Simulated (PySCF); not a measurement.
What different calculations give for Cl3In (SMILES [Cl][In]([Cl])[Cl])

**Molecular properties.** Dipole moment: 0.00 D (CAM-B3LYP/def2-TZVPD, PySCF) [1]. Dipole moment: 0.00 D (PBE/def2-TZVPD, PySCF) [1]. Highest occupied level: -10.87 eV (CAM-B3LYP/def2-TZVPD, PySCF) [1]. Highest occupied level: -8.05 eV (PBE/def2-TZVPD, PySCF) [1]. Mean static polarisability: 78.5 bohr³ (CAM-B3LYP/def2-TZVPD, PySCF) [1]. Mean static polarisability: 83.3 bohr³ (PBE/def2-TZVPD, PySCF) [1]. Orbital gap: 8.61 eV (CAM-B3LYP/def2-TZVPD, PySCF) [1]. Orbital gap: 4.01 eV (PBE/def2-TZVPD, PySCF) [1].

[1] gas phase, geometry PBE0-D3(BJ)/def2-SVP.

Each value carries the errors of the level beside it; levels differ from row to row.
